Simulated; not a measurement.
NbGe2P4:
```
CELL_PARAMETERS angstrom
      3.62018     0.00000     0.00000
     -1.81009     3.13517     0.00000
      0.00000     0.00000    46.00000
ATOMIC_POSITIONS crystal
  P  0.33333 0.66667 0.39495
  Ge 0.66667 0.33333 0.41803
  P  0.66667 0.33333 0.46877
  Nb 0.00000 0.00000 0.50000
  P  0.66667 0.33333 0.53123
  Ge 0.66667 0.33333 0.58197
  P  0.33333 0.66667 0.60505
```
The layer is periodic in x and y and isolated along z.

Relaxed with PBE.

Problem. All from PBE (plane waves, PAW), unless another level is named. Give the electronic character.

Solution. metallic.

Problem. What about the work function?

Solution. 5.42 eV.

Problem. And the gap with spin–orbit coupling?

Solution. none.

Space group P-6m2 (MA2Z4 (prismatic core, outer Z over the empty site)-type). The layer was typed in or built on a layer type; whether it exists free-standing was not checked. Symmetry was held in the PBE relaxation; its stability against distortions is not shown here. The workflow began spin-polarised and lost its moments. The cell computed holds one magnetic atom, so no antiferromagnetic order was within reach. Scalar-relativistic: spin–orbit coupling is off unless named, which matters more the heavier the elements.

Potentials: the later of the program's two PAW sets.
